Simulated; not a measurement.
GaAs:
```yaml
crystal:
  lattice:
    - [0.00000, 2.82963, 2.82963]
    - [2.82963, 0.00000, 2.82963]
    - [2.82963, 2.82963, 0.00000]
  atoms:
    - { symbol: Ga, position: [0.00000, 0.00000, 0.00000] }
    - { symbol: As, position: [0.75000, 0.75000, 0.75000] }
```

PBEsol in a plane-wave PAW code gives a gap of 0.42 eV without spin–orbit coupling, maximum at Γ, minimum at Γ.

What happens when spin–orbit coupling is switched on?

The gap decreases by 0.11 eV, to 0.31 eV; maximum at Γ, minimum at Γ.

How large is the spin–orbit splitting of the valence top at Γ?

The fourfold level lies 0.34 eV above the split-off pair.

Give the electron effective mass with spin–orbit coupling.

0.022 mₑ (isotropic).

Space group F-43m (zinc blende). Symmetry was held in the PBEsol relaxation.

Potentials: the earlier of the program's two PAW sets. The files were generated under PBE; for other functionals the program regenerates the frozen cores, and for LDA and PBEsol the local potential too.
